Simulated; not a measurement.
Relaxed YN (rock salt):

```
YN
1.0
    0.00000     2.42808     2.42808
    2.42808     0.00000     2.42808
    2.42808     2.42808     0.00000
Y N
1 1
Direct
  0.00000   0.00000   0.00000
  0.50000   0.50000   0.50000
```

A phonon eigenvector at Γ is frozen into this cell: atom i moves by Q times the vector below, so Q is the largest atomic displacement, in Å. The cell is held. It is one choice among 3 degenerate patterns.

```json
[
 {"atom": "Y1", "x": "0.000", "y": "0.000", "z": "-0.158"},
 {"atom": "N2", "x": "0.000", "y": "0.000", "z": "1.000"}
]
```

Computed with PBEsol (plane waves to 420 eV, PAW, scalar-relativistic). k mesh 12×12×12 (Γ-centred), Fermi-Dirac smearing 0.05 eV. The energy includes the smearing's −TS. The relaxation of YN began in P3_121 and ended in this group. YN is run without spin polarisation. YN was relaxed with its symmetry unable to fall. ΔE is measured from the undisplaced structure.

| Q (Å) | ΔE (meV/cell) |
|---|---|
| -0.2800 | 229.6 |
| -0.2333 | 136.7 |
| -0.1867 | withheld |
| -0.1400 | 34.1 |
| -0.0933 | 12.1 |
| -0.0467 | 2.4 |
| 0.0000 | 0.0 |
| 0.0467 | 2.4 |
| 0.0933 | 12.1 |
| 0.1400 | 34.1 |
| 0.1867 | withheld |
| 0.2333 | 136.7 |
| 0.2800 | 229.6 |

### Question
Fit an even polynomial form (powers 2, 4, 6) to the given rows and predict ΔE at Q = -0.1867.

### Answer
Least squares on the 11 given rows: ΔE = (1183)·Q² + (29370)·Q⁴ + (-90670)·Q⁶, in meV/cell with Q in Å; root-mean-square residual 0.25 meV/cell. At -0.1867 the fit gives 73.1 meV/cell; the calculation gives 73.7 meV/cell, so the interpolation is off by -0.6 (-0.8 %). The quadratic term alone would give 41.2 meV/cell.

(A displaced cell: forces are minus the slopes of the energy, force constants its curvatures, and phonons follow from these.)
